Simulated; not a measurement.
La:
```
CELL_PARAMETERS angstrom
      6.44891     0.00000     0.00000
      0.00000     6.44891     0.00000
      0.00000     0.00000    26.00000
ATOMIC_POSITIONS crystal
  La 0.17666 0.67666 0.50000
  La 0.82334 0.32334 0.50000
  La 0.32334 0.17666 0.50000
  La 0.67666 0.82334 0.50000
```
The layer is periodic in x and y and isolated along z.

Relaxed with PBE. Special points in fractions of this cell's reciprocal vectors: M (0.500, 0.500, 0.000); Γ (0.000, 0.000, 0.000); X (0.000, 0.500, 0.000).

### Question
List the band energies nearest the Fermi level at these points for PBE in a plane-wave PAW code.

### Answer
In eV from the Fermi level; about four levels below and three above (degenerate sets whole), none deeper than 8.9 eV; points with the same levels are listed once.

| k | below | above |
|---|---|---|
| M | -0.17 -0.17 -0.03 -0.03 | 0.77 0.77 0.91 0.91 |
| Γ | -0.42 -0.42 -0.33 -0.14 | 0.31 0.31 0.65 |
| X | -0.71 -0.71 -0.57 -0.57 | 0.23 0.23 0.40 0.40 |

Space group P4/mbm. The layer was typed in or built on a layer type; whether it exists free-standing was not checked. It is flat by the symmetry kept. Symmetry was held in the PBE relaxation; whether a distortion lowers the energy is not shown. Scalar-relativistic: spin–orbit coupling is off unless named, which matters more the heavier the elements.

Potentials: the later of the program's two PAW sets.
